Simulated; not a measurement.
Relaxed-ion elastic tensor of TiPbO$_{3}$ in space group P4mm (No. 99; Ti on 1b, Pb on 1a, O on 1b, O on 2c) in GPa (Voigt order), the unnamed program at the PBEsol level (PAW); density 7.93 g/cm³, 12.70 Å³ per atom.

```json
[
 {"": "1", "1": "240", "2": "103", "3": "72.2", "4": "0.0", "5": "0.0", "6": "0.0"},
 {"": "2", "1": "103", "2": "240", "3": "72.2", "4": "0.0", "5": "0.0", "6": "0.0"},
 {"": "3", "1": "72.2", "2": "72.2", "3": "43.2", "4": "0.0", "5": "0.0", "6": "0.0"},
 {"": "4", "1": "0.0", "2": "0.0", "3": "0.0", "4": "54.7", "5": "0.0", "6": "0.0"},
 {"": "5", "1": "0.0", "2": "0.0", "3": "0.0", "4": "0.0", "5": "54.7", "6": "0.0"},
 {"": "6", "1": "0.0", "2": "0.0", "3": "0.0", "4": "0.0", "5": "0.0", "6": "99.5"}
]
```

Q: Is the crystal mechanically stable?

A: Yes: the smallest eigenvalue of C is 11.8 GPa.

Q: Work out the Voigt and Reuss bounds. Is their mean of use?

A: K_V = 113, K_R = 31.3; G_V = 60.2, G_R = 23.3 GPa. The bounds lie so far apart that a Hill average or a Debye temperature from it would say little.

The cell was relaxed with PBEsol under the symmetry of its start. The run is not spin-polarised. Spin–orbit coupling is left out wherever it is not named.

Potentials: the later of the program's two PAW sets.
